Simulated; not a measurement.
**Is this B2P3 stable against decomposition?**

Method: DFT PBE, scalar-relativistic, plane waves, PAW. Settings: cutoff 420 eV, Γ-centred meshes spaced at most about 0.3 Å⁻¹, and about 0.25 Å⁻¹ or finer for metals (2π included), Gaussian smearing. No spin polarisation.

The zero of energy is the elements' standard structures at the same level; no fitted shifts are applied. The references include black phosphorus.

Temperature and zero-point effects are left out. In B2P3 Cmmm an odd number of electrons in the primitive cell allows no gap without spin; a larger cell or a magnetic state could open one. The reference form of P is held partly by dispersion forces, which this level lacks.

The competitors are the elements and 2 reference phases of this chemical system (from databases or known types: B6P, BP), relaxed at the same level; other known phases may be missing.

The candidate was reached from: random cell.

Space group Cmmm (No. 65). a = 4.148 Å, b = 4.561 Å, c = 5.965 Å, α = 90.00°, β = 90.00°, γ = 90.00°
```tsv
atom	site	symmetry	x	y	z
B	4i	m2m	0.5000	0.3103	0.0000
P	4l	mm2	0.5000	0.0000	0.7569
P	2d	mmm	0.0000	0.0000	0.5000
```

**Question.** Into what would it decompose?

**Answer.** Its formation energy is 0.644 eV/atom. The lowest competing mixture at this composition is this:

```json
{"phase": "P", "space group": "-", "source": "element", "share of atoms": "0.2000", "ΔE_f (eV/atom)": "-0.0005"}
{"phase": "BP", "space group": "F-43m (No. 216)", "source": "Materials Project", "share of atoms": "0.8000", "ΔE_f (eV/atom)": "-0.429"}
```

The lowest database cell of P (-0.0005) lies slightly below the reference, hence the non-zero entry.

The mixture lies at -0.343 eV/atom, and the candidate lies 0.99 eV/atom above it. The candidate matches no cell in the subsets of the Crystallography Open Database and the Materials Project at hand. A phase this far over the hull is unlikely to be made. It holds B–B pairs (shortest 1.73 Å).
